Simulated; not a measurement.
An input:

Input:
```yaml
crystal:
  lattice:
    - [2.7000001774, 0.0, 0.0]
    - [-1.3500000887, 2.3382687439, 0.0]
    - [0.0, 0.0, 4.2768]
  atoms:
    - { symbol: Ru, position: [0.3333333333, 0.6666666667, 0.75] }
    - { symbol: Ru, position: [0.6666666667, 0.3333333333, 0.25] }
kpoints:
  mp_grid: { grid: [14, 14, 8] }
basis: { xc_grid: 2 }
hamiltonian:
  xc: lda
  pseudopotentials: { paw: { folder: ./paw }, kind: paw }
scf:
  occupations: { method: gaussian, width: 0.1 }
relax:
  f_tol: 0.02
  max_steps: 150
  cell: {}
output: { eigenvalues: true }
```

Problem. How many symmetry operations and irreducible k-points will the run report?

Solution. 24 operations, 120 of 1568 k-points.

Problem. With a cutoff of 420 eV, how many plane waves at Γ?

Solution. 537.

It took around 26 core-seconds (rough) on shared server cores.

Space group P6_3/mmc (hcp (Mg type)). Symmetry was held in the LDA relaxation. No spin polarisation was allowed.

Potentials: the earlier of the program's two PAW sets. The files were generated under PBE; for other functionals the program regenerates the frozen cores, and for LDA and PBEsol the local potential too.

The program is a plane-wave DFT code.
